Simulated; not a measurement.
The elements of this relaxed trial crystal are hidden behind letters.

```
lattice vectors (Å)
   3.6722    0.0000    0.0000
   0.0000    3.6722    0.0000
   0.0000    0.0000    4.5226
fractional positions
X 0.5000 0.5000 0.5000
Z 0.0000 0.5000 0.0000
Z 0.5000 0.0000 0.0000
```

Theory: DFT PBE, scalar-relativistic, plane waves, PAW. Plane waves to 420 eV, a 12×12×10 mesh through Γ for the 3-atom cell and 0.10 eV Gaussian smearing; no spin polarisation.

- Space group: P4/mmm (No. 123)
- Conventional cell: a = 3.672 Å, c = 4.523 Å
- Volume per atom: 20.33 Å³
- Density: 2.37 g/cm³
- Formation energy: −0.34 eV/atom
- Gap on the 12×12×10 mesh of the 3-atom cell: 0 eV (a metal)

Energies are uncorrected and count from the elements' standard states at the same level.

**Question.** X is an s-block element of period 3 and Z is a p-block element of period 3. Which elements are they?

**Answer.** X = Na, Z = S, so the formula is NaS2. Density times volume gives a mean mass of 2.37 × 20.33/1.6605 = 29.0 u per atom, and this set has 29.0 u. Among the elements that the hints allow, noble gases aside, only these give it. Na is surrounded by 8 S at 2.91 Å; S has 4 S at 2.60 Å and 4 Na at 2.91 Å.

An odd number of electrons in the primitive cell allows no gap without spin; a larger cell or a magnetic state could open one. A structure relaxed within its symmetry needn't be a true minimum.

Wall time of the runs with 3 atoms in the input, where recorded: PBE single point, 1.6 s; PBE cell relaxation (2 runs), 17 to 35 s each. They ran on one thread of Arm Neoverse V1. Launch command: `dft run input.yaml --threads 1 --pin off --max-ram 2048MiB --backend cpu --events-out ev --progress --plain --runs-dir out`. The times give a sense of scale, and aren't a controlled comparison. The hosts were shared, and the program was a development build.
